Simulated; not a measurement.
## B12Ru: balancing the decomposition

All numbers below come from DFT PBE, scalar-relativistic, plane waves, PAW. All cells share a 420 eV cutoff and Γ-centred k meshes spaced at most about 0.3 Å⁻¹ (about 0.25 or finer for metals, 2π included). No spin polarisation.

Formation energies are uncorrected and refer to the elements' standard structures at the same level.

These are static total energies at zero pressure.

A trial structure of B12Ru (reached from: YbB12 type (Fm-3m); relaxed: space group Fm-3m (No. 225), a = 7.383 Å) has a formation energy of 0.294 eV/atom. It holds B–B bonds in all directions (shortest 1.66 Å). At its composition the lowest mixture among the elements and 4 reference phases computed alike (others may be missing) consists of these:

| phase | source | ΔE_f (eV/atom) |
| --- | --- | --- |
| B (solid) | element | 0.000 |
| B2Ru (Pmmn) | Materials Project | -0.288 |

Question: Write the balanced decomposition and find its energy per atom, per formula unit and per mole of formula units.

Answer: Balancing B and Ru gives B12Ru → 10 B + B2Ru. The left side holds 13 atoms, and the products take 10/13 (B) and 3/13 (B2Ru) of them. The mixture therefore lies at 10/13 × (0.000) + 3/13 × (-0.288) = -0.066 eV/atom. The reaction energy is -0.066 − (0.294) = -0.360 eV/atom. Times 13 atoms that is -4.680 eV per B12Ru, and times 96.485 it is -452 kJ per mole of B12Ru. Decomposition is downhill, so the trial structure is unstable against this mixture.
